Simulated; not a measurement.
BeSnN₂ in space group R-3m (No. 166; Be on 3a, Sn on 3b, N on 6c) at seven volumes, LDA (plane waves, PAW), shape and atoms relaxed at each. One row is withheld.

```
V (Å³/atom)  P (GPa)
-----------  -------
8.522              ?
8.802          14.72
9.083           6.78
9.364           0.01
9.645          -5.77
9.926         -10.68
10.207        -14.90
```

Fit the shown pressures and predict the withheld one.

Third-order Birch–Murnaghan: P = (3/2)B₀(x^(7/2) − x^(5/2))[1 + (3/4)(B′ − 4)(x − 1)] with x = (V₀/V)^(2/3). Least squares on the six rows gives V₀ = 9.364 Å³/atom, B₀ = 208.0 GPa, B′ = 4.30. At V = 8.522, x = 1.0648 and P = 24.01 GPa. The run itself gave 24.04 GPa.

The start of the workflow was typed in or built on a structure type; neither database checked (COD, Materials Project) lists it. Its standing as an ambient phase is unchecked. Symmetry was held in the LDA relaxation. At this level the phase is dynamically unstable (imaginary phonons). Spin–orbit coupling is left out wherever it is not named.

Potentials: the earlier of the program's two PAW sets. The files were generated under PBE; for other functionals the program regenerates the frozen cores, and for LDA and PBEsol the local potential too.
